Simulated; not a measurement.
IrF, one geometry under several settings

System: IrF in a generated model structure, strained or displaced out of its symmetry, 4 atoms, 12.58 Å³ an atom.

Lattice in Å, fractional positions:
```yaml
crystal:
  lattice:
    - [-4.57505, 0.10479, 4.76954]
    - [-0.00223, 2.30577, 2.43493]
    - [-2.32381, 2.29190, 0.01611]
  atoms:
    - { symbol: Ir, position: [0.70822, 0.19286, 0.88316] }
    - { symbol: F, position: [0.93455, 0.64662, 0.42557] }
    - { symbol: Ir, position: [0.20640, 0.24304, 0.87415] }
    - { symbol: F, position: [0.43918, 0.70052, 0.41513] }
```

DFT with all electrons, full-potential LAPW; PBE, scalar-relativistic, point nuclei, basis target 0.025 meV an atom. Sampling: 1×3×3 Γ-centred k-points, Fermi–Dirac smearing of 0.15 eV. No spin polarisation. Zone sampling is far from converged. Atoms are numbered as listed.

```
atom  Fx (eV/Å)  Fy (eV/Å)  Fz (eV/Å)
 Ir1     -0.014      0.049     -0.250
  F2      0.136     -0.418     -0.180
 Ir3     -0.030     -0.115     -0.266
  F4     -0.092      0.484      0.696
```

Pressure 18.03 GPa; stress xx yy zz yz xz xy (GPa, compression positive): 16.10 17.53 20.45 2.75 -3.16 -2.43.

**Question.** Against the first run, what changes with Dirac core shells (Ir 2p 3d 3p 4d 4p)?

**Answer.** The pressure goes from 18.03 to 18.09 GPa (+0.057), and the forces change by 0.002 eV/Å (r.m.s. over the atoms).

Of two timed runs behind this (PBE single point; inputs of 4 atoms), the shorter took 54 s of wall time and the longer 55 s, on one thread (processor not recorded). Launch command: `dft run in.yaml --backend cpu --pin off --plain --threads 1 --events-out e.ndjson --runs-dir o`. The hosts were shared, so the times are rough. The program was a development build.
